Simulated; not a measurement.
**How far is this CrGe4Mo from the hull?**

Method: DFT PBE, scalar-relativistic, plane waves, PAW. All cells share a 420 eV cutoff and Γ-centred k meshes spaced at most about 0.3 Å⁻¹ (about 0.25 or finer for metals, 2π included). No spin polarisation.

Energies over the elements count from the elements' standard structures at the same level, with no fitted energy shifts.

Temperature and zero-point effects are left out.

The competitors are the elements and 5 reference phases of this chemical system (from databases or known types: Cr5Ge3, CrMo, Ge2Mo, Ge3Mo5, GeMo3), relaxed at the same level; other known phases may be missing.

The candidate was reached from: Cr/Mo ordered on a cell of Ge2Mo.

```
Cr Ge Mo
1.0
     3.29024    0.00000    0.00000
     0.00000    3.29024    0.00000
     0.00000    0.00000    8.17006
Cr Ge Mo
1 4 1
Direct
  0.00000 0.00000 0.00000
  0.00000 0.00000 0.66612
  0.50000 0.50000 0.15628
  0.00000 0.00000 0.33388
  0.50000 0.50000 0.84372
  0.50000 0.50000 0.50000
```

Q: Into what would it decompose?

A: Its formation energy is -0.030 eV/atom. The lowest competing mixture at this composition is this:

| phase | space group | source | share of atoms | ΔE_f (eV/atom) |
| --- | --- | --- | --- | --- |
| Cr | - | element | 0.1667 | -0.0003 |
| Ge | - | element | 0.3333 | -0.0032 |
| Ge2Mo | Pnma (No. 62) | Materials Project | 0.5000 | -0.162 |

The lowest database cells of Cr (-0.0003) and Ge (-0.0032) lie slightly below the reference, hence the non-zero entries.

The mixture lies at -0.082 eV/atom, and the candidate lies 52 meV/atom above it. The candidate matches no cell in the subsets of the Crystallography Open Database and the Materials Project at hand. It is metastable at best. Whether it is a true minimum wasn't tested by phonons. It holds Ge–Ge pairs (shortest 2.55 Å).
